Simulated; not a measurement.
HfBrN:
```xyz
6
Lattice="3.5621 0.0000 0.0000 0.0000 4.1016 0.0000 0.0000 0.0000 8.7809" Properties=species:S:1:pos:R:3 pbc="T T T"
Hf     1.7811     0.0000     0.8619
Hf     0.0000     2.0508     7.9190
Br     1.7811     2.0508     5.8451
Br     0.0000     0.0000     2.9358
N      1.7811     2.0508     0.3029
N      0.0000     0.0000     8.4779
```

x, y and z are the axes in which the lattice vectors are written.

Give the high-frequency dielectric tensor and the Born effective charge tensors of the independent atoms from DFPT, r²SCAN+D4 in a plane-wave PAW code.


ε∞:
```
5.83  0.00  0.00
0.00  5.16  0.00
0.00  0.00  3.76
```
Z* of atom 1 (Hf), rows: field, columns: displacement, in e:
```
6.18  0.00  0.00
0.00  5.46  0.00
0.00  0.00  2.50
```
Z* of atom 3 (Br), rows: field, columns: displacement, in e:
```
-1.77   0.00   0.00
 0.00  -0.38   0.00
 0.00   0.00  -1.02
```
Z* of atom 5 (N), rows: field, columns: displacement, in e:
```
-4.41   0.00   0.00
 0.00  -5.08   0.00
 0.00   0.00  -1.48
```

Static charges for comparison (Bader): Hf1 +2.42, Br3 -0.66, N5 -1.76 e. Born charges measure polarisation by displacement and can exceed these by far.

Space group Pmmn. The first step of the workflow began from a Materials Project structure, measured or hypothetical; the Crystallography Open Database files this formula in space group No. 59, but the cells were not matched. Whether it is the stable phase at ambient conditions was not checked. The cell was relaxed with r²SCAN+D4 under the symmetry of its start; its stability against distortions is not shown here. The run is not spin-polarised. Spin–orbit coupling is left out wherever it is not named.

Potentials: the later of the program's two PAW sets.
